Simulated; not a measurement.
hypothetical MoTe$_{2}$ (fluorite type, space group Fm-3m)

```yaml
crystal:
  lattice:
    - [0.00000, 3.31969, 3.31969]
    - [3.31969, 0.00000, 3.31969]
    - [3.31969, 3.31969, 0.00000]
  atoms:
    - { symbol: Mo, position: [0.00000, 0.00000, 0.00000] }
    - { symbol: Te, position: [0.25000, 0.25000, 0.25000] }
    - { symbol: Te, position: [0.75000, 0.75000, 0.75000] }
```

Equation-of-state scan: isotropic scaling of the cell above, V₀ being its volume. Symmetry pins the atoms to their sites.

Calculation: r2SCAN (plane waves to 500 eV, PAW, scalar-relativistic). k mesh 13×13×13 (Γ-centred), Fermi-Dirac smearing 0.05 eV. E stands for the smeared free energy. Stress and pressure are positive under compression. On this mesh the relaxed cell isn't quite at rest: it carries a pressure of -0.1 GPa (compression positive) at the zero of the scan. MoTe2 is run without spin polarisation. MoTe2 was placed on the fluorite prototype; in this space group it isn't among the measured cells at hand, so it is a hypothetical phase, unless it forms under other conditions. MoTe2 was relaxed with its symmetry unable to fall. Spin-orbit coupling is left out, though Te is heavy. The zero of ΔE is the relaxed starting cell.

```json
[
 {"V (Å³/cell)": "68.78", "ΔE (meV/atom)": "27", "P (GPa)": "6.4"},
 {"V (Å³/cell)": "69.51", "ΔE (meV/atom)": "18", "P (GPa)": "5.2"},
 {"V (Å³/cell)": "70.24", "ΔE (meV/atom)": "11", "P (GPa)": "4.0"},
 {"V (Å³/cell)": "70.97", "ΔE (meV/atom)": "6", "P (GPa)": "2.9"},
 {"V (Å³/cell)": "71.70", "ΔE (meV/atom)": "2", "P (GPa)": "1.8"},
 {"V (Å³/cell)": "72.44", "ΔE (meV/atom)": "1", "P (GPa)": "0.8"},
 {"V (Å³/cell)": "73.17", "ΔE (meV/atom)": "0", "P (GPa)": "-0.1"},
 {"V (Å³/cell)": "73.90", "ΔE (meV/atom)": "1", "P (GPa)": "-1.0"},
 {"V (Å³/cell)": "74.63", "ΔE (meV/atom)": "3", "P (GPa)": "-1.8"},
 {"V (Å³/cell)": "75.36", "ΔE (meV/atom)": "6", "P (GPa)": "-2.6"},
 {"V (Å³/cell)": "76.09", "ΔE (meV/atom)": "11", "P (GPa)": "-3.4"},
 {"V (Å³/cell)": "76.83", "ΔE (meV/atom)": "17", "P (GPa)": "-4.1"},
 {"V (Å³/cell)": "77.56", "ΔE (meV/atom)": "23", "P (GPa)": "-4.7"}
]
```

What the scan shows:

| Property | Value |
|---|---|
| Pressure at the smallest volume | 6.4 GPa |
| Energy cost of the largest compression | 27 meV/atom |
| Energy cost of the largest expansion | 23 meV/atom |
| Bulk modulus B₀ (third-order Birch-Murnaghan fit) | 91.6 GPa |
| Pressure derivative B₀′ (fit) | 4.9 |
| Equilibrium volume of the fit | 24.36 Å³/atom |
| Pressure for 5 % compression (fit) | 5.3 GPa |

(A scan under strain: stresses follow from slopes of the energy per volume, elastic moduli from its curvatures.)
